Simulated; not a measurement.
Forces come from PBE: a Nosé-Hoover thermostat at fixed volume, 450 K, steps of 1 fs. Classical nuclei, no spin polarisation; a few dozen steps show the first response, not equilibrium. The structure comes from a prototype and may be hypothetical.

```yaml
crystal:
  lattice:
    - [5.9865815998, 0.0, 0.0]
    - [-2.9932907999, 5.1845317472, 0.0]
    - [0.0, 0.0, 7.0307569753]
  atoms:
    - { symbol: Tl, position: [0.3333333333, 0.6666666667, -0.0624902469] }
    - { symbol: Tl, position: [0.6666666667, 0.3333333333, 0.4375097531] }
    - { symbol: I, position: [0.3333333333, 0.6666666667, 0.4374902469] }
    - { symbol: I, position: [0.6666666667, 0.3333333333, 0.9374902469] }
kpoints:
  mp_grid: { grid: [6, 6, 2] }
hamiltonian:
  xc: pbe
scf:
  occupations: { method: fermi_dirac, width: 0.039 }
md:
  ensemble: nvt_nose_hoover
  temperature: 450
  timestep: 1.0
  n_steps: 20
  initial_velocities: maxwell_boltzmann
  seed: 1349
```

Run as `dft run input.yaml --threads 4 --pin off --max-ram 3686MiB --backend cpu --events-out ev --progress --plain --runs-dir out`. It took 110 s on 4 threads of Arm Neoverse N1 (shared host), load about 0.8 per core; peak host memory 0.77 GiB.

```
step  t (fs)  T (K)  free energy F from step 0 (meV/atom)  kinetic energy (meV/atom)  largest force (eV/Å)
   0       0    450                                   0.0                       43.6                  0.00
   1       1    450                                   0.0                       43.6                  0.00
   2       2    450                                   0.0                       43.6                  0.01
   3       3    450                                   0.0                       43.6                  0.01
   4       4    450                                   0.0                       43.6                  0.02
   5       5    449                                   0.1                       43.6                  0.02
   6       6    449                                   0.1                       43.5                  0.02
   7       7    449                                   0.1                       43.5                  0.03
   8       8    448                                   0.2                       43.5                  0.03
   9       9    448                                   0.2                       43.4                  0.04
  10      10    448                                   0.2                       43.4                  0.04
  11      11    447                                   0.3                       43.3                  0.04
  12      12    446                                   0.3                       43.3                  0.05
  13      13    446                                   0.4                       43.2                  0.05
  14      14    445                                   0.5                       43.2                  0.06
  15      15    445                                   0.5                       43.1                  0.06
  16      16    444                                   0.6                       43.0                  0.06
  17      17    443                                   0.7                       42.9                  0.07
  18      18    442                                   0.8                       42.9                  0.07
  19      19    441                                   0.9                       42.8                  0.08
  20      20    440                                   1.0                       42.7                  0.08
```

The temperature goes from 450 K to 440 K in 20 fs. By the last step the atoms have moved 0.05 Å in the root mean square, the drift of the whole cell taken out, 0.08 Å at most.

Positions (Å) and forces (eV/Å) at step 20:
```
Tl   0.001   3.460  -0.444     0.004  -0.081  -0.003
Tl   2.978   1.743   3.068     0.026   0.033   0.021
I    0.014   3.500   3.056    -0.025  -0.015   0.017
I    3.001   1.655   6.633    -0.005   0.063  -0.034
```
